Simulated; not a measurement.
Input, command and steps of a relaxation.

```yaml
crystal:
  lattice:
    - [0.0, 3.4144952117, 3.4144952117]
    - [3.4144952117, 0.0, 3.4144952117]
    - [3.4144952117, 3.4144952117, 0.0]
  atoms:
    - { symbol: Mn, position: [0.625, 0.625, 0.625], spin: 1.26 }
    - { symbol: Mn, position: [0.125, 0.625, 0.625], spin: 1.26 }
    - { symbol: Mn, position: [0.625, 0.625, 0.125], spin: 1.26 }
    - { symbol: Mn, position: [0.625, 0.125, 0.625], spin: 1.26 }
    - { symbol: Ir, position: [0.0, 0.0, 0.0], spin: -0.11 }
    - { symbol: Ir, position: [0.25, 0.25, 0.25], spin: -0.11 }
basis:
  ecutwfc: 420
kpoints:
  mp_grid: { grid: [4, 4, 4] }
hamiltonian:
  xc: pbe
scf:
  occupations: { method: gaussian, width: 0.1 }
  lower_state_search: "off"
output:
  forces: true
  stress: true
  eigenvalues: true
  populations: true
magnetization:
  spin_polarized: true
relax:
  adjacent_minimum: "off"
  f_tol: 0.04
  max_steps: 70
  cell: { stress_tol: 0.4 }
```

```bash
dft run input.yaml --threads 1 --pin off --max-ram 2560MiB --backend cpu --events-out ev --progress --plain --runs-dir out
```

All numbers below come from DFT PBE, scalar-relativistic, plane waves, PAW.

Of 5 frames 5 are shown, positions in Å and forces in eV/Å; the SCF threshold varies from step to step. Steps run on the plane waves of an earlier cell, with a Pulay correction in the pressure. The basis is chosen afresh for the last frame, the zero of the energies, and at times for earlier ones too; energy and pressure step there, also at an unchanged geometry.

```xyz
6
Lattice="0.0000 3.4145 3.4145 3.4145 0.0000 3.4145 3.4145 3.4145 0.0000" Properties=species:S:1:pos:R:3:forces:R:3 pbc="T T T" step=1 free_energy_over_end_meV_per_atom=87.80 pressure_GPa=-20.82
Mn    4.2681    4.2681    4.2681    0.0000    0.0000    0.0000
Mn    4.2681    2.5609    2.5609    0.0000    0.0000    0.0000
Mn    2.5609    2.5609    4.2681    0.0000    0.0000    0.0000
Mn    2.5609    4.2681    2.5609    0.0000    0.0000    0.0000
Ir    0.0000    0.0000    0.0000    0.0000    0.0000    0.0000
Ir    1.7072    1.7072    1.7072    0.0000    0.0000    0.0000
6
Lattice="0.0000 3.2937 3.2937 3.2937 0.0000 3.2937 3.2937 3.2937 0.0000" Properties=species:S:1:pos:R:3:forces:R:3 pbc="T T T" step=2 free_energy_over_end_meV_per_atom=1.23 pressure_GPa=3.78
Mn    4.1172    4.1172    4.1172    0.0000    0.0000    0.0000
Mn    4.1172    2.4703    2.4703    0.0000    0.0000    0.0000
Mn    2.4703    2.4703    4.1172    0.0000    0.0000    0.0000
Mn    2.4703    4.1172    2.4703    0.0000    0.0000    0.0000
Ir    0.0000    0.0000    0.0000    0.0000    0.0000    0.0000
Ir    1.6469    1.6469    1.6469    0.0000    0.0000    0.0000
6
Lattice="0.0000 3.3112 3.3112 3.3112 0.0000 3.3112 3.3112 3.3112 0.0000" Properties=species:S:1:pos:R:3:forces:R:3 pbc="T T T" step=3 free_energy_over_end_meV_per_atom=-0.41 pressure_GPa=-0.83
Mn    4.1390    4.1390    4.1390    0.0000    0.0000    0.0000
Mn    4.1390    2.4834    2.4834    0.0000    0.0000    0.0000
Mn    2.4834    2.4834    4.1390    0.0000    0.0000    0.0000
Mn    2.4834    4.1390    2.4834    0.0000    0.0000    0.0000
Ir    0.0000    0.0000    0.0000    0.0000    0.0000    0.0000
Ir    1.6556    1.6556    1.6556    0.0000    0.0000    0.0000
6
Lattice="0.0000 3.3080 3.3080 3.3080 0.0000 3.3080 3.3080 3.3080 0.0000" Properties=species:S:1:pos:R:3:forces:R:3 pbc="T T T" step=4 free_energy_over_end_meV_per_atom=-0.51 pressure_GPa=-0.02
Mn    4.1350    4.1350    4.1350    0.0000    0.0000    0.0000
Mn    4.1350    2.4810    2.4810    0.0000    0.0000    0.0000
Mn    2.4810    2.4810    4.1350    0.0000    0.0000    0.0000
Mn    2.4810    4.1350    2.4810    0.0000    0.0000    0.0000
Ir    0.0000    0.0000    0.0000    0.0000    0.0000    0.0000
Ir    1.6540    1.6540    1.6540    0.0000    0.0000    0.0000
6
Lattice="0.0000 3.3080 3.3080 3.3080 0.0000 3.3080 3.3080 3.3080 0.0000" Properties=species:S:1:pos:R:3:forces:R:3 pbc="T T T" step=5 free_energy_over_end_meV_per_atom=0.00 pressure_GPa=0.01
Mn    4.1350    4.1350    4.1350    0.0000    0.0000    0.0000
Mn    4.1350    2.4810    2.4810    0.0000    0.0000    0.0000
Mn    2.4810    2.4810    4.1350    0.0000    0.0000    0.0000
Mn    2.4810    4.1350    2.4810    0.0000    0.0000    0.0000
Ir    0.0000    0.0000    0.0000    0.0000    0.0000    0.0000
Ir    1.6540    1.6540    1.6540    0.0000    0.0000    0.0000
```

The start puts this composition into another compound's structure type, which needn't suit it. At the end the space group is Fd-3m (tolerance 0.05 Å).

Time: 56 s on 1 thread of Intel(R) Xeon(R) Platinum 8259CL CPU @ 2.50GHz (Skylake/Cascade Lake), with other jobs on the host, peak memory 0.47 GiB.

The k mesh is coarse. Spin-orbit coupling is left out, which matters for the bands of heavy elements. 